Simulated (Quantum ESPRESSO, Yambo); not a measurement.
**Pb2SeS: DFT and GW levels**

```xyz
4
Lattice="4.2400 0.0000 0.0000 0.0000 4.2400 0.0000 0.0000 0.0000 6.0195" Properties=species:S:1:pos:R:3 pbc="T T T"
S      0.0000     0.0000     3.0097
Se     2.1200     2.1200     0.0000
Pb     0.0000     0.0000     0.0000
Pb     2.1200     2.1200     3.0097
```

Cell and atoms were relaxed with PBEsol from Materials Project entry mp-1219943, within its symmetry.

Starting point: PBE (stringent potentials; Quantum ESPRESSO, PseudoDojo norm-conserving, 104 Ry, scalar-relativistic). G0W0 in Yambo: 2×2×2 Γ-centred k mesh, bands 18 to 326 and a 12 Ry block in the screening, 326 bands in G with the Bruneval-Gonze terminator, plasmon pole fitted at 27.2 eV.

The PBE gap along the band path is 0.16 eV. The PBE gap between the mesh's edge points (R → R) is 0.16 eV and the G0W0 gap between the same points comes out as 0.31 eV.

```
k point  band  E PBE (eV)  E QP (eV)  shift (eV)     Z
-------  ----  ----------  ---------  ----------  ----
Γ          VB       -2.13      -2.68       -0.55  0.78
Γ          CB        3.66       3.33       -0.32  0.81
R          VB        0.00      -0.33       -0.33  0.80
R          CB        0.16      -0.02       -0.17  0.81
M          VB       -3.39      -4.05       -0.66  0.77
M          CB        3.65       3.35       -0.30  0.82
A          VB       -0.89      -1.27       -0.39  0.80
A          CB        1.93       1.93        0.00  0.81
```

Energies count from the PBE valence-band maximum.

Nearest settings tried, and what they do to the gap: 180 bands in G: -3 meV; 180 bands in W, 180 bands in G: -28 meV; 7 Ry block (237 vectors against 521): -68 meV. Not varied: mesh. So the settings aren't converged at that level. The k mesh is coarse.

Spin-orbit coupling is left out; with 6p states at a band edge it can lower the gap by many tenths of an eV, most of a small gap. So small a PBE gap in heavy elements may be inverted, where one-shot corrections to single bands mislead.

The structure is a Materials Project entry; no match was found in the copy of COD used, and its stability was not checked.
